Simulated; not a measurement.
HfTc (CsCl type, Pm-3m) at seven volumes, the unnamed program at the PBE level (PAW), scaled uniformly. One row is withheld.

| V (Å³/atom) | P (GPa) |
|---|---|
| 15.863 | 21.29 |
| 16.386 | 13.06 |
| 16.909 | ? |
| 17.432 | 0.00 |
| 17.955 | -5.19 |
| 18.478 | -9.67 |
| 19.001 | -13.50 |

Fit the shown pressures and predict the withheld one.

P = (3/2)B₀(x^(7/2) − x^(5/2))[1 + (3/4)(B′ − 4)(x − 1)] with x = (V₀/V)^(2/3). Least squares on the six rows gives V₀ = 17.431 Å³/atom, B₀ = 186 GPa, B′ = 4.05. At V = 16.909, x = 1.0205 and P = 6.01 GPa. The run itself gave 6.03 GPa.

The workflow started from an entry of the Crystallography Open Database (COD). Whether it is the stable phase at ambient conditions was not checked. The cell was relaxed with PBE under the symmetry of its start; its stability against distortions is not shown here. No spin polarisation was allowed. Scalar-relativistic: spin–orbit coupling is off unless named, which matters more the heavier the elements.

Potentials: the later of the program's two PAW sets.
